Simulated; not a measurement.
TaO2:
```yaml
crystal:
  lattice:
    - [1.52045, 0.87783, 4.63979]
    - [-1.52045, 0.87783, 4.63979]
    - [0.00000, -1.75566, 4.63979]
  atoms:
    - { symbol: Ta, position: [0.00000, 0.00000, 0.00000] }
    - { symbol: O, position: [0.25504, 0.25504, 0.25504] }
    - { symbol: O, position: [0.74496, 0.74496, 0.74496] }
```

Relaxed with r²SCAN+D4. Special points in fractions of this cell's reciprocal vectors: Γ (0.000, 0.000, 0.000); T (0.500, 0.500, 0.500); H2 (0.809, 0.191, 0.500); H0 (0.500, -0.191, 0.191); L (0.500, 0.000, 0.000); S0 (0.345, -0.345, 0.000); S2 (0.655, 0.000, 0.345); F (0.500, 0.000, 0.500).

Question: List the band energies nearest the Fermi level at these points for r²SCAN+D4 (plane waves, PAW).

Answer: In eV from the Fermi level; about four levels below and three above (degenerate sets whole), none deeper than 8.9 eV; points with the same levels are listed once.

```tsv
k	below	above
Γ	-8.14 -8.14 -4.68 -4.68 -4.35	0.03 0.03 1.98
T	-7.97 -5.98 -4.79 -4.79	0.08 0.08 1.51
H2	-7.34 -6.45 -5.84 -5.12	0.61 1.26 1.83
L	-6.51 -5.22 -5.22 -0.35	2.30 2.60 5.64
S0	-7.49 -6.29 -6.00 -5.17	0.66 1.52 1.56
F	-6.07 -5.44 -4.97 -0.97	2.34 2.61 5.85
```

Space group R-3m. The cell is a constructed one: a structure type filled with these elements; neither database checked (COD, Materials Project) lists it. Whether it is the stable phase at ambient conditions was not checked. The cell was relaxed with r²SCAN+D4 under the symmetry of its start; its stability against distortions is not shown here. No spin polarisation was allowed. With an odd number of electrons in the cell and no spin polarisation, the count alone makes it a metal. Spin–orbit coupling is left out wherever it is not named.

Potentials: the earlier of the program's two PAW sets. The files were generated under PBE; for other functionals the program regenerates the frozen cores, and for LDA and PBEsol the local potential too.
